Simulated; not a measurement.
# Ba-135 NMR of the central transition in BaTiO3

Cell: a COD entry, its atoms then relaxed with PBE in this cell.

```cif
data_structure
_symmetry_space_group_name_H-M 'P 1'
_symmetry_Int_Tables_number 1
_cell_length_a 3.9998
_cell_length_b 3.9998
_cell_length_c 4.0180
_cell_angle_alpha 90.000
_cell_angle_beta 90.000
_cell_angle_gamma 90.000
_cell_volume 64.28
loop_
_atom_site_label
_atom_site_type_symbol
_atom_site_fract_x
_atom_site_fract_y
_atom_site_fract_z
_atom_site_occupancy
Ba1 Ba 0.00000 0.00000 0.99703 1
Ti2 Ti 0.50000 0.50000 0.48265 1
O3 O 0.50000 0.50000 0.02227 1
O4 O 0.50000 0.00000 0.51302 1
O5 O 0.00000 0.50000 0.51302 1
```

Sites (sets of like atoms) are named by element and the number of their first atom in this list.

Computed with an electronic-structure code: DFT, PBE, plane waves and PAW, scalar-relativistic, 420 eV cutoff, Γ-centred 8×8×8 k-points, Fermi–Dirac smearing 0.02 eV.

Ba-135 has I = 3/2 and Q = 153.0 mb (Pyykkö 2018); at 11.7 T its Larmor frequency is ν₀ = 49.8 MHz (from the bare nuclear moment; shielding lowers the observed one by a per cent or two). Only the quadrupole interaction is simulated: positions count from each site's isotropic chemical shift, and shift anisotropy, dipolar and J coupling are left out.

Simulated pattern of one Ba site (static powder, Gaussian broadening 0.5 kHz):

| offset (kHz) | height |
| --- | --- |
| -12.09 | 0 |
| -11.46 | 15 |
| -10.84 | 100 |
| -10.21 | 63 |
| -9.59 | 46 |
| -8.96 | 38 |
| -8.34 | 34 |
| -7.72 | 31 |
| -7.09 | 29 |
| -6.47 | 28 |
| -5.84 | 26 |
| -5.22 | 25 |
| -4.60 | 25 |
| -3.97 | 24 |
| -3.35 | 23 |
| -2.72 | 24 |
| -2.10 | 23 |
| -1.47 | 23 |
| -0.85 | 23 |
| -0.23 | 22 |
| 0.40 | 18 |
| 1.02 | 19 |
| 1.65 | 20 |
| 2.27 | 21 |
| 2.89 | 22 |
| 3.52 | 24 |
| 4.14 | 27 |
| 4.77 | 32 |
| 5.39 | 44 |
| 6.02 | 71 |
| 6.64 | 11 |
| 7.26 | 0 |

Question: Which |C_Q| and η does the pattern imply?

Answer: The pattern spans 17.2 kHz before broadening and its centre of gravity is at -3.31 kHz, which fixes P_Q; the places of the horns and steps fix η. That gives P_Q = 2.57 MHz, |C_Q| = 2.57 MHz and η = 0.00. The sign of C_Q can't be read from the pattern.

An axis of threefold or higher order runs through Ba, so V_zz lies along it and η is zero.

At this cell the principal stresses reach 5 GPa in size with PBE, which can matter for small gradients. Without spin–orbit coupling (the program notes it for Ba) the gradients can shift by some per cent, and by up to a factor of two, as the program warns.

Cost: the run behind this (5 atoms in its input) took 47 s of wall time on one thread of Intel Xeon Platinum 8488C (Sapphire Rapids), with a peak memory of 0.58 GiB. Command: `dft run input.yaml --threads 1 --pin off --max-ram 3072MiB --backend cpu --events-out ev --progress --plain --runs-dir out`. The host was shared, so the time is rough. The program was a development build.
